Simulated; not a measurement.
## Is this TaSi3Ni stable against decomposition?

Level of theory: DFT PBE, scalar-relativistic, plane waves, PAW. All cells share a 420 eV cutoff and Γ-centred k meshes spaced at most about 0.3 Å⁻¹ (about 0.25 or finer for metals, 2π included). No spin polarisation.

Energies over the elements count from the elements' standard structures at the same level, with no fitted energy shifts.

These are static total energies at zero pressure. Spin–orbit coupling, which can matter for Ta, is left out.

The competitors are the elements and 17 reference phases of this chemical system (from databases or known types, among them Si2Ni, Si2Ni3, Si3Ni, SiNi, SiNi2, SiNi3, Ta2Ni, Ta2Si), relaxed at the same level; some compounds that the Crystallography Open Database lists (Si12Ni31) aren't among them, so the margin is a lower bound.

The candidate was reached from: MgTlF3 type (Pm-3m).

```yaml
crystal:
  lattice:
    - [4.82772, 0.00000, 0.00000]
    - [0.00000, 4.82772, 0.00000]
    - [0.00000, 0.00000, 4.82772]
  atoms:
    - { symbol: Ta, position: [0.00000, 0.00000, 0.00000] }
    - { symbol: Si, position: [0.50000, 0.00000, 0.00000] }
    - { symbol: Si, position: [0.00000, 0.50000, 0.00000] }
    - { symbol: Si, position: [0.00000, 0.00000, 0.50000] }
    - { symbol: Ni, position: [0.50000, 0.50000, 0.50000] }
```

The lowest competing mixture at this composition:

```csv
phase,space group,source,share of atoms,ΔE_f (eV/atom)
SiNi,Pnma (No. 62),COD,0.4000,-0.505
TaSi2,P6_422 (No. 181),COD,0.6000,-0.479
```

Question: What are the hull's energy here, the candidate's formation energy and its margin?

Answer: The hull lies at -0.489 eV/atom, the weighted sum of the last column. The candidate has 1.151 eV/atom, which is at least 1.64 eV/atom above it. The candidate matches no cell in the subsets of the Crystallography Open Database and the Materials Project at hand. The margin is far too high for a likely synthesis. 
